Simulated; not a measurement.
Formation energies at 0 K from r²SCAN in a plane-wave PAW code, against the elements in the same set-up, with no fitted corrections:

```tsv
phase	ΔH_f (eV/atom)
MoC, P-6m2 (Mo on 1a, C on 1d)	-0.159
Si3Mo5, I4/mcm (Si on 8h, Si on 4a, Mo on 16k, Mo on 4b)	-0.401
SiMo3, A15 (Cr3Si type)	-0.334
SiC, 6H polytype	-0.300
Mo2C, Pbcn (Mo on 8d, C on 4c)	-0.135
Si2Mo, MoSi2 or CaC2 type	-0.472
```

### Question
Is SiMo2C, P6_3/mmc (Si on 2d, Mo on 4f, C on 2a) stable against these phases and the elements? Estimate its formation energy too.

### Answer
Its ΔH_f is -0.098 eV/atom. The lowest competing mixture is 0.50 Si3Mo5 + 0.38 MoC + 0.12 SiC (fractions of atoms) at -0.298 eV/atom, so it lies 200 meV/atom above it and would decompose. The full set behind this holds at least three quarters of the ordered compounds of these elements in the selection from the Crystallography Open Database that was checked; others could change the result.

Built on a structure type that need not be the filed one of that space group: SiC, 6H polytype. Typed or built starts, not in the databases checked: SiMo2C, P6_3/mmc (Si on 2d, Mo on 4f, C on 2a). SiC has several polytypes that occur at ambient conditions, 6H among them. Standing as an ambient phase not checked: MoC, P-6m2 (Mo on 1a, C on 1d); Si3Mo5, I4/mcm (Si on 8h, Si on 4a, Mo on 16k, Mo on 4b); Mo2C, Pbcn (Mo on 8d, C on 4c). All cells were relaxed under the symmetry of their starts (and spin orders); stability against distortions was not tested throughout. Rows with no word on spin ran without spin polarisation. Scalar-relativistic: spin–orbit coupling is off unless named, which matters more the heavier the elements.

Potentials: the later of the program's two PAW sets.

Formation energies count from the lowest solids of the elements computed at the same level, not from gases.
